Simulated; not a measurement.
C:
Space group I4₁/amd, origin choice 1 (No. 141); a = b = 2.5240 Å, c = 8.6254 Å, α = β = γ = 90.00°

| atom | site | symmetry | x | y | z |
|---|---|---|---|---|---|
| C | 8e | 2mm. | 0.0000 | 0.0000 | 0.4139 |
(The calculation used a cell of 4 atoms; values per cell refer to that cell.)

This is the PBEsol-relaxed structure.

Task: All from plane-wave PAW PBEsol, unless another level is named. Predict the electronic character.

Result: metallic (no gap).

Task: And the density of states at the Fermi level?

Result: 0.14 states/eV per atom (mean over ±0.08 eV).

Space group I4_1/amd. The start of the workflow was typed in or built on a structure type; the Crystallography Open Database files this formula in space group No. 141, but the cells were not matched. It is not the phase usual at ambient conditions (space group No. 194, 227). The PBEsol relaxation kept the symmetry of its start; of distortions, only those at the zone centre were tested.

Potentials: the earlier of the program's two PAW sets. The files were generated under PBE; for other functionals the program regenerates the frozen cores, and for LDA and PBEsol the local potential too.
